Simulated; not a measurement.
A relaxation computed with an electronic-structure code, from input to last step.

```yaml
crystal:
  lattice:
    - [4.5410050354, 0.0, 0.0]
    - [-2.2705025177, 3.9326257194, 0.0]
    - [0.0, 0.0, 7.4430249378]
  atoms:
    - { symbol: Cu, position: [0.3333333333, 0.6666666667, 0.0002204787] }
    - { symbol: Cu, position: [0.6666666667, 0.3333333333, 0.5002204787] }
    - { symbol: Te, position: [0.3333333333, 0.6666666667, 0.3747795213] }
    - { symbol: Te, position: [0.6666666667, 0.3333333333, 0.8747795213] }
basis:
  ecutwfc: 420
kpoints:
  mp_grid: { grid: [12, 12, 6] }
hamiltonian:
  xc: pbe
scf:
  occupations: { method: gaussian, width: 0.1 }
output:
  forces: true
  stress: true
  eigenvalues: true
relax:
  adjacent_minimum: "off"
  f_tol: 0.01
  max_steps: 60
  cell: { stress_tol: 0.1 }
```

```bash
dft run input.yaml --threads 1 --pin off --max-ram 2560MiB --backend cpu --events-out ev --progress --plain --runs-dir out
```

The calculation used DFT PBE, scalar-relativistic, plane waves, PAW.

Of 7 frames 7 are shown, positions in Å and forces in eV/Å; the SCF threshold varies from step to step. Steps run on the plane waves of an earlier cell, with a Pulay correction in the pressure. The basis is chosen afresh for the last frame, the zero of the energies, and at times for earlier ones too; energy and pressure step there, also at an unchanged geometry.

```xyz
4
Lattice="4.5410 0.0000 0.0000 -2.2705 3.9326 0.0000 0.0000 0.0000 7.4430" Properties=species:S:1:pos:R:3:forces:R:3 pbc="T T T" step=1 free_energy_over_end_meV_per_atom=234.07 pressure_GPa=-7.47
Cu    0.0000    2.6218    0.0016    0.0000    0.0000    0.0441
Cu    2.2705    1.3109    3.7232    0.0000    0.0000    0.0441
Te    0.0000    2.6218    2.7895    0.0000    0.0000   -0.0441
Te    2.2705    1.3109    6.5110    0.0000    0.0000   -0.0441
4
Lattice="4.3186 0.0000 0.0000 -2.1593 3.7400 0.0000 0.0000 0.0000 7.1056" Properties=species:S:1:pos:R:3:forces:R:3 pbc="T T T" step=2 free_energy_over_end_meV_per_atom=54.24 pressure_GPa=-4.56
Cu    0.0000    2.4934    0.0089    0.0000    0.0000    0.0491
Cu    2.1593    1.2467    3.5617    0.0000    0.0000    0.0491
Te    0.0000    2.4934    2.6557    0.0000    0.0000   -0.0492
Te    2.1593    1.2467    6.2085    0.0000    0.0000   -0.0492
4
Lattice="4.0967 0.0000 0.0000 -2.0484 3.5478 0.0000 0.0000 0.0000 6.8698" Properties=species:S:1:pos:R:3:forces:R:3 pbc="T T T" step=3 free_energy_over_end_meV_per_atom=7.15 pressure_GPa=1.75
Cu    0.0000    2.3652    0.0282    0.0000    0.0000    0.0432
Cu    2.0484    1.1826    3.4631    0.0000    0.0000    0.0432
Te    0.0000    2.3652    2.5479    0.0000    0.0000   -0.0432
Te    2.0484    1.1826    5.9828    0.0000    0.0000   -0.0432
4
Lattice="4.1056 0.0000 0.0000 -2.0528 3.5556 0.0000 0.0000 0.0000 7.0526" Properties=species:S:1:pos:R:3:forces:R:3 pbc="T T T" step=4 free_energy_over_end_meV_per_atom=0.18 pressure_GPa=-0.24
Cu    0.0000    2.3704    0.0460    0.0000    0.0000    0.0468
Cu    2.0528    1.1852    3.5723    0.0000    0.0000    0.0468
Te    0.0000    2.3704    2.5988    0.0000    0.0000   -0.0468
Te    2.0528    1.1852    6.1251    0.0000    0.0000   -0.0468
4
Lattice="4.0533 0.0000 0.0000 -2.0266 3.5103 0.0000 0.0000 0.0000 7.1900" Properties=species:S:1:pos:R:3:forces:R:3 pbc="T T T" step=5 free_energy_over_end_meV_per_atom=-1.54 pressure_GPa=-0.21
Cu    0.0000    2.3402    0.0761    0.0000    0.0000   -0.0326
Cu    2.0266    1.1701    3.6711    0.0000    0.0000   -0.0326
Te    0.0000    2.3402    2.6202    0.0000    0.0000    0.0326
Te    2.0266    1.1701    6.2152    0.0000    0.0000    0.0326
4
Lattice="4.0565 0.0000 0.0000 -2.0282 3.5130 0.0000 0.0000 0.0000 7.1603" Properties=species:S:1:pos:R:3:forces:R:3 pbc="T T T" step=6 free_energy_over_end_meV_per_atom=-1.70 pressure_GPa=-0.01
Cu    0.0000    2.3420    0.0695    0.0000    0.0000    0.0050
Cu    2.0282    1.1710    3.6496    0.0000    0.0000    0.0050
Te    0.0000    2.3420    2.6156    0.0000    0.0000   -0.0050
Te    2.0282    1.1710    6.1957    0.0000    0.0000   -0.0050
4
Lattice="4.0565 0.0000 0.0000 -2.0282 3.5130 0.0000 0.0000 0.0000 7.1603" Properties=species:S:1:pos:R:3:forces:R:3 pbc="T T T" step=7 free_energy_over_end_meV_per_atom=0.00 pressure_GPa=-0.03
Cu    0.0000    2.3420    0.0695    0.0000    0.0000    0.0051
Cu    2.0282    1.1710    3.6496    0.0000    0.0000    0.0051
Te    0.0000    2.3420    2.6156    0.0000    0.0000   -0.0051
Te    2.0282    1.1710    6.1957    0.0000    0.0000   -0.0051
```

It took 4.7 min on 1 thread of Intel(R) Xeon(R) Platinum 8259CL CPU @ 2.50GHz (Skylake/Cascade Lake), with other jobs on the host, peak memory 0.65 GiB.